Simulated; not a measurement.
ScAu:
```xyz
2
Lattice="3.3569 0.0000 0.0000 0.0000 3.3569 0.0000 0.0000 0.0000 3.3569" Properties=species:S:1:pos:R:3 pbc="T T T"
Sc     1.6784     1.6784     1.6784
Au     0.0000     0.0000     0.0000
```

Relaxed with PBEsol. Special points in fractions of this cell's reciprocal vectors: Γ (0.000, 0.000, 0.000); X (0.000, 0.500, 0.000); M (0.500, 0.500, 0.000); R (0.500, 0.500, 0.500).

Question: List the band energies nearest the Fermi level at these points for the unnamed program at the PBEsol with spin–orbit coupling level (PAW).

Answer: In eV from the Fermi level; about four levels below and three above (degenerate sets whole), none deeper than 8.9 eV; points with the same levels are listed once.

| k | below | above |
|---|---|---|
| Γ | -4.45 -4.45 -4.45 -4.45 -3.76 -3.76 | 0.90 0.90 0.90 0.90 |
| X | -2.50 -2.50 -0.07 -0.07 | 0.91 0.91 1.09 1.09 |
| M | -2.14 -2.14 -0.66 -0.66 | 0.05 0.05 1.35 1.35 |
| R | -1.33 -1.33 -1.33 -1.33 | 1.44 1.44 3.36 3.36 3.36 3.36 |

Space group Pm-3m (CsCl type). The first step of the workflow began from a Materials Project structure, measured or hypothetical; the Crystallography Open Database files this formula in space group No. 221, but the cells were not matched. Its standing as an ambient phase is unchecked. The PBEsol relaxation kept the symmetry of its start; of distortions, only those at the zone centre were tested. The run is not spin-polarised.

Potentials: the later of the program's two PAW sets.
